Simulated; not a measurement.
TiO (rock salt, Fm-3m) under volume change, the unnamed program at the LDA level (PAW), scaled uniformly.

```json
[
 {"V (Å³/atom)": "8.320", "E − E(relaxed) (meV/atom)": "[?]", "P (GPa)": "[?]"},
 {"V (Å³/atom)": "8.594", "E − E(relaxed) (meV/atom)": "31.2", "P (GPa)": "19.29"},
 {"V (Å³/atom)": "8.868", "E − E(relaxed) (meV/atom)": "7.4", "P (GPa)": "8.86"},
 {"V (Å³/atom)": "9.143", "E − E(relaxed) (meV/atom)": "0.0", "P (GPa)": "0.00"},
 {"V (Å³/atom)": "9.417", "E − E(relaxed) (meV/atom)": "[?]", "P (GPa)": "[?]"},
 {"V (Å³/atom)": "9.691", "E − E(relaxed) (meV/atom)": "25.1", "P (GPa)": "-13.90"},
 {"V (Å³/atom)": "9.966", "E − E(relaxed) (meV/atom)": "53.6", "P (GPa)": "-19.32"}
]
```

### Question
Fill in the missing entries.

### Answer

- 9.417, E − E(relaxed) (meV/atom): 6.6
- 9.417, P (GPa): -7.52
- 8.320, E − E(relaxed) (meV/atom): 74.5
- 8.320, P (GPa): 31.59

### Question
What does a third-order Birch–Murnaghan fit give for V₀, B₀ and B′?

### Answer
V₀ = 9.14 Å³/atom, B₀ = 271 GPa, B′ = 4.4.

The workflow started from an entry of the Crystallography Open Database (COD), which files this formula under 2 space groups. Whether it is the stable phase at ambient conditions was not checked. The cell was relaxed with LDA under the symmetry of its start; of distortions, only those at the zone centre were tested. The run is not spin-polarised.

Potentials: the later of the program's two PAW sets.
